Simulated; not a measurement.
MgSe (zinc blende, F-43m) under volume change, the unnamed program at the PBE level (PAW), scaled uniformly.

| V (Å³/atom) | E − E(relaxed) (meV/atom) | P (GPa) | gap on the k-mesh (eV) |
|---|---|---|---|
| 24.510 | 36.0 | 5.15 | 2.96 |
| 25.318 | 15.1 | 3.16 | 2.81 |
| 26.126 | 3.6 | 1.46 | 2.67 |
| 26.934 | 0.0 | 0.00 | 2.54 |
| 27.742 | 3.2 | -1.25 | 2.42 |
| 28.550 | 12.3 | -2.32 | 2.30 |
| 29.358 | 26.4 | -3.24 | 2.19 |

Q: What does a third-order Birch–Murnaghan fit give for V₀, B₀ and B′?

A: V₀ = 26.94 Å³/atom, B₀ = 44.9 GPa, B′ = 4.1.

Q: How does the gap respond to pressure near equilibrium?

A: dE_g/d ln V ≈ -4.2 eV, so dE_g/dP = −(dE_g/d ln V)/B₀ ≈ 94 meV/GPa (for the gap sampled on this mesh).

The cell is a constructed one: a structure type filled with these elements; the Crystallography Open Database copy checked does not list it. COD files the formula under space group No. 225, so this cell is another polymorph or a model. Its standing as an ambient phase is unchecked. The PBE relaxation kept the symmetry of its start; phonons on a q-mesh show no instability. Spin–orbit coupling is left out wherever it is not named.

Potentials: the later of the program's two PAW sets.
